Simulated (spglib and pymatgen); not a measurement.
Space group I-42m (No. 121); a = 6.8623 Å, b = 6.8623 Å, c = 8.3018 Å, α = 90.00°, β = 90.00°, γ = 90.00°

```csv
atom,site,symmetry,x,y,z
Ba,2a,-42m,0.0000,0.0000,0.0000
Ag,4d,-4..,0.0000,0.5000,0.2500
Ge,2b,-42m,0.0000,0.0000,0.5000
S,8i,..m,0.1889,0.1889,0.3445
```

### Question
List the spots of the zero-order Laue zone for the beam along [110].

### Answer
one of each Friedel pair, out to 0.72 1/Å (kinematic intensities, thin crystal, no double diffraction; above 0.5 % of the strongest):

```csv
hkl,g (1/Å),d (Å),I (%)
1 -1 0,0.206,4.852,3.9
002,0.241,4.151,2.3
1 -1 2,0.317,3.154,100
1 -1 -2,0.317,3.154,100
2 -2 0,0.412,2.426,100
2 -2 2,0.477,2.095,3.4
2 -2 -2,0.477,2.095,3.4
004,0.482,2.075,18
1 -1 4,0.524,1.908,4.1
1 -1 -4,0.524,1.908,4.1
3 -3 0,0.618,1.617,4.1
2 -2 4,0.634,1.577,20
2 -2 -4,0.634,1.577,20
3 -3 2,0.664,1.507,19
3 -3 -2,0.664,1.507,19
006,0.723,1.384,3.0
```

Coordinates from mp-7394 of the Materials Project (computed, not measured). By spglib and pymatgen, symprec 0.01 Å.
